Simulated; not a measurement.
ZrS$_{3}$:
```xyz
8
Lattice="5.1943 0.0000 0.0000 0.0000 3.6504 0.0000 -0.9159 0.0000 9.8602" Properties=species:S:1:pos:R:3 pbc="T T T"
Zr     0.8406     2.7378     6.3142
Zr     3.4378     0.9126     3.5460
S      4.4814     2.7378     1.9764
S     -0.2030     0.9126     7.8837
S      0.8409     0.9126     4.4421
S      3.4375     2.7378     5.4180
S      1.8803     0.9126     7.8893
S      2.3982     2.7378     1.9708
```

Relaxed with PBE. Special points in fractions of this cell's reciprocal vectors: Γ (0.000, 0.000, 0.000); Z (0.000, 0.500, 0.000); D (0.000, 0.500, 0.500); B (0.000, 0.000, 0.500); A (-0.500, 0.000, 0.500); E (-0.500, 0.500, 0.500); C2 (-0.500, 0.500, 0.000); Y2 (-0.500, 0.000, 0.000).

Question: List the band energies nearest the valence-band maximum at these points for PBE in a plane-wave PAW code.

Answer: In eV from the valence-band maximum; about four levels below and three above (degenerate sets whole), none deeper than 8.9 eV; points with the same levels are listed once.

| k | below | above |
|---|---|---|
| Γ | -0.40 -0.31 -0.11 0.00 | 1.24 1.61 3.36 |
| Z | -1.56 -1.56 -0.72 -0.72 | 3.31 3.31 3.49 3.49 |
| D | -1.60 -1.60 -0.71 -0.71 | 3.32 3.32 3.50 3.50 |
| B | -0.32 -0.25 -0.12 -0.04 | 1.14 1.74 3.34 |
| A | -0.71 -0.56 -0.19 -0.19 | 1.51 1.58 1.78 |
| E | -1.43 -1.43 -0.92 -0.92 | 1.90 1.90 3.28 3.28 |
| C2 | -1.44 -1.44 -0.88 -0.88 | 1.90 1.90 3.24 3.24 |
| Y2 | -0.52 -0.37 -0.18 -0.17 | 1.53 1.59 1.76 |

Space group P2_1/m. The first step of the workflow began from a Materials Project structure, measured or hypothetical; the Crystallography Open Database copy checked does not list it. Its standing as an ambient phase is unchecked. Symmetry was held in the PBE relaxation; whether a distortion lowers the energy is not shown. No spin polarisation was allowed. A crystal of weakly bound layers computed without a dispersion correction: the cell and the soft elastic constants depend strongly on that. Spin–orbit coupling is left out wherever it is not named.

Potentials: the earlier of the program's two PAW sets.
